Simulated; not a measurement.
SiF₄ in space group I-43m (No. 217; Si on 2a, F on 8c), PBE (plane waves, PAW). The conduction-band minimum lies at Γ, with 1 equivalent valley. Second derivatives d²E/dk² of the lowest band at one valley (eV·Å²), along Cartesian directions:

```
direction  d²E/dk²
---------  -------
[100]        10.65
[010]        10.65
[001]        10.65
[110]        10.65
[101]        10.65
[011]        10.65
```

Problem. Find the principal effective masses, the density-of-states mass and the conductivity mass.

Solution. Off-diagonal terms follow from H_xy = H[110] − (H_xx + H_yy)/2, and m*/mₑ = 7.620 eV·Å² over each eigenvalue: 0.72, 0.72, 0.72. One valley's DOS mass (m₁m₂m₃)^(1/3) = 0.72, conductivity mass 3/(Σ 1/mᵢ) = 0.72 mₑ.

Problem. What effective density of states Nc follows at 300 K for parabolic valleys?

Solution. Nc = 2.509e19 × 1 × (0.72)^(3/2) ≈ 1.5e19 cm⁻³.

The workflow started from an entry of the Crystallography Open Database (COD). Symmetry was held in the PBE relaxation; whether a distortion lowers the energy is not shown. The substance is a gas or liquid at ambient conditions. The volume moved by 23 % from the start of the relaxation. A crystal of weakly bound molecules computed without a dispersion correction: the cell and the soft elastic constants depend strongly on that.

Potentials: the later of the program's two PAW sets.

Edges and masses are those of Kohn–Sham bands, whose gap is no quasiparticle gap.
